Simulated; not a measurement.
RbPbF₃ (cubic perovskite, Pm-3m) at seven volumes, the unnamed program at the PBEsol level (PAW), scaled uniformly. One row is withheld.

| V (Å³/atom) | P (GPa) | gap on the k-mesh (eV) |
|---|---|---|
| 19.953 | ? | ? |
| 20.611 | 3.15 | 2.51 |
| 21.269 | 1.44 | 2.66 |
| 21.927 | 0.00 | 2.79 |
| 22.585 | -1.21 | 2.91 |
| 23.242 | -2.23 | 3.01 |
| 23.900 | -3.09 | 3.11 |

Question: Fit the shown pressures and predict the withheld one.

Answer: Third-order Birch–Murnaghan: P = (3/2)B₀(x^(7/2) − x^(5/2))[1 + (3/4)(B′ − 4)(x − 1)] with x = (V₀/V)^(2/3). Least squares on the six rows gives V₀ = 21.927 Å³/atom, B₀ = 43.94 GPa, B′ = 4.72. At V = 19.953, x = 1.0649 and P = 5.18 GPa. The run itself gave 5.18 GPa.

Question: Do the same for the gap.

Answer: A parabola in y = ln(V/V₀) gives E_g = 2.79 + (4.2)y + (-6)y² eV; at y = -0.0943 that is 2.35 eV. The run gave 2.35 eV.

The first step of the workflow began from a Materials Project structure, measured or hypothetical; the Crystallography Open Database copy checked does not list it. Whether it is the stable phase at ambient conditions was not checked. Symmetry was held in the PBEsol relaxation; its stability against distortions is not shown here. Spin–orbit coupling is left out wherever it is not named.

Potentials: the later of the program's two PAW sets.
